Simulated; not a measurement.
SiRu2:
```yaml
crystal:
  lattice:
    - [3.71211, 0.00000, 0.00000]
    - [0.00000, 3.71211, 0.00000]
    - [0.00000, 0.00000, 5.91397]
  atoms:
    - { symbol: Ru, position: [0.00000, 0.00000, 0.00000] }
    - { symbol: Ru, position: [0.50000, 0.50000, 0.00000] }
    - { symbol: Ru, position: [0.50000, 0.00000, 0.33524] }
    - { symbol: Ru, position: [0.00000, 0.50000, 0.66476] }
    - { symbol: Si, position: [0.50000, 0.00000, 0.72619] }
    - { symbol: Si, position: [0.00000, 0.50000, 0.27381] }
```

Relaxed with PBEsol. Special points in fractions of this cell's reciprocal vectors: Γ (0.000, 0.000, 0.000); X (0.000, 0.500, 0.000); M (0.500, 0.500, 0.000); Z (0.000, 0.000, 0.500); R (0.000, 0.500, 0.500); A (0.500, 0.500, 0.500).

List the band energies nearest the Fermi level at these points for DFT-PBEsol with spin–orbit coupling with PAW potentials.

In eV from the Fermi level; about four levels below and three above (degenerate sets whole), none deeper than 8.9 eV; points with the same levels are listed once.

```tsv
k	below	above
Γ	-1.46 -1.46 -1.46 -1.46 -0.90 -0.90	0.12 0.12 0.22 0.22
X	-0.25 -0.25 -0.25 -0.25	1.50 1.50 1.50 1.50
M	-1.28 -1.28 -1.28 -1.28	0.23 0.23 0.23 0.23
Z	-1.11 -1.11 -0.53 -0.53	0.77 0.77 0.84 0.84
R	-0.74 -0.74 -0.74 -0.74	0.30 0.30 0.30 0.30
A	-0.97 -0.97 -0.97 -0.97	0.27 0.27 0.27 0.27
```

Space group P4/nmm. The cell is a constructed one: a structure type filled with these elements; neither database checked (COD, Materials Project) lists it. Its standing as an ambient phase is unchecked. Symmetry was held in the PBEsol relaxation; of distortions, only those at the zone centre were tested. The run is not spin-polarised.

Potentials: the earlier of the program's two PAW sets. The files were generated under PBE; for other functionals the program regenerates the frozen cores, and for LDA and PBEsol the local potential too.
